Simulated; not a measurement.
Given:

Si:
```yaml
crystal:
  lattice:
    - [3.83340, 0.00000, 0.00000]
    - [-1.91670, 3.31982, 0.00000]
    - [0.00000, 0.00000, 12.58933]
  atoms:
    - { symbol: Si, position: [0.66667, 0.33333, 0.65590] }
    - { symbol: Si, position: [0.66667, 0.33333, 0.84410] }
    - { symbol: Si, position: [0.00000, 0.00000, 0.90674] }
    - { symbol: Si, position: [0.00000, 0.00000, 0.09326] }
    - { symbol: Si, position: [0.33333, 0.66667, 0.15590] }
    - { symbol: Si, position: [0.33333, 0.66667, 0.34410] }
    - { symbol: Si, position: [0.00000, 0.00000, 0.40674] }
    - { symbol: Si, position: [0.00000, 0.00000, 0.59326] }
```

This is the PBEsol-relaxed structure.

Problem. All from the unnamed program at the PBEsol level (PAW), unless another level is named. Give the HSE06 gap on the PBEsol cell.

Solution. 1.12 eV.

Problem. What about the electron effective mass?

Solution. 0.12, 1.3, 1.6 mₑ (principal values).

Problem. Give the valence-band maximum.

Solution. at Γ.

Space group P6_3/mmc. The start of the workflow was typed in or built on a structure type; the Crystallography Open Database copy checked does not list it. It is not the phase usual at ambient conditions (space group No. 227). Symmetry was held in the PBEsol relaxation; its stability against distortions is not shown here.

Potentials: the later of the program's two PAW sets.
